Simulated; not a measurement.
Given:

SnRu3C:
```cif
data_CRu3Sn
_chemical_formula_sum 'Sn1 Ru3 C1'
_space_group_name_H-M_alt 'Pm-3m'
_space_group_IT_number 221
_space_group_name_Hall '-P 4 2 3'
_cell_length_a 4.09054
_cell_length_b 4.09054
_cell_length_c 4.09054
_cell_angle_alpha 90.000
_cell_angle_beta 90.000
_cell_angle_gamma 90.000
loop_
_atom_site_label
_atom_site_type_symbol
_atom_site_symmetry_multiplicity
_atom_site_Wyckoff_symbol
_atom_site_fract_x
_atom_site_fract_y
_atom_site_fract_z
_atom_site_occupancy
Sn1 Sn 1 a 0.00000 0.00000 0.00000 1
Ru1 Ru 3 c 0.00000 0.50000 0.50000 1
C1 C 1 b 0.50000 0.50000 0.50000 1
```

This is the PBE-relaxed structure.

Q: All from plane-wave PAW PBE, unless another level is named. Give the electronic character.

A: metallic (no gap).

Q: What about the density of states at the Fermi level?

A: 0.29 states/eV per atom (mean over ±0.08 eV).

Q: Give the gap with spin–orbit coupling.

A: none (metallic).

The start of the workflow was typed in or built on a structure type; neither database checked (COD, Materials Project) lists it. Whether it is the stable phase at ambient conditions was not checked. The PBE relaxation kept the symmetry of its start; its stability against distortions is not shown here. The run is not spin-polarised. Spin–orbit coupling is left out wherever it is not named.

Potentials: the earlier of the program's two PAW sets.
